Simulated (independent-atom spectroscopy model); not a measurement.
## X-ray reflectivity of Nb / SiC / Hf / Si

Model calculation of the specular X-ray reflectivity by Parratt recursion with Névot-Croce roughness and Henke factors; no beam divergence or background; θ is the grazing angle of incidence, not 2θ. Photon energy 6930.3 eV; layers from the top.

| layer | density (g/cm³) | thickness (nm) | roughness of its top (nm) |
| --- | --- | --- | --- |
| Nb | 8.29 | 16.2 | 0.48 |
| SiC | 3.19 | 3.43 | 0.43 |
| Hf | 13.02 | 20.6 | 0.59 |
| Si | 2.33 | substrate | 0.77 |

```
θ (°)  log₁₀ R
 0.08    -0.01
 0.11    -0.02
 0.14    -0.02
 0.17    -0.03
  0.2    -0.03
 0.23    -0.04
 0.26    -0.05
 0.29    -0.06
 0.32    -0.07
 0.35    -0.08
 0.38    -0.11
 0.41    -0.15
 0.44    -0.26
 0.47    -0.69
  0.5    -0.35
 0.53    -0.54
 0.56    -1.52
 0.59    -2.32
 0.62    -1.22
 0.65    -0.87
 0.68    -0.99
 0.71    -1.42
 0.74    -1.70
 0.77    -2.08
  0.8    -2.31
 0.83    -1.68
 0.86    -1.58
 0.89    -1.78
 0.92    -1.90
 0.95    -1.86
 0.98    -2.07
 1.01    -2.77
 1.04    -2.87
 1.07    -2.49
  1.1    -2.57
 1.13    -2.56
 1.16    -2.33
 1.19    -2.32
 1.22    -2.66
 1.25    -3.78
 1.28    -3.64
 1.31    -3.25
 1.34    -3.53
 1.37    -3.36
  1.4    -2.97
 1.43    -2.97
 1.46    -3.39
 1.49    -4.17
 1.52    -3.52
 1.55    -3.35
 1.58    -3.61
 1.61    -3.87
 1.64    -3.63
 1.67    -3.62
  1.7    -4.16
 1.73    -4.95
 1.76    -3.83
 1.79    -3.60
 1.82    -3.68
 1.85    -3.78
```

The reflectivity stays below one half from 0.47° on. Away from its ends the grid shows 11 minima deeper than 0.02 in log₁₀ R, and log₁₀ R is -3.8 at 1.85°.
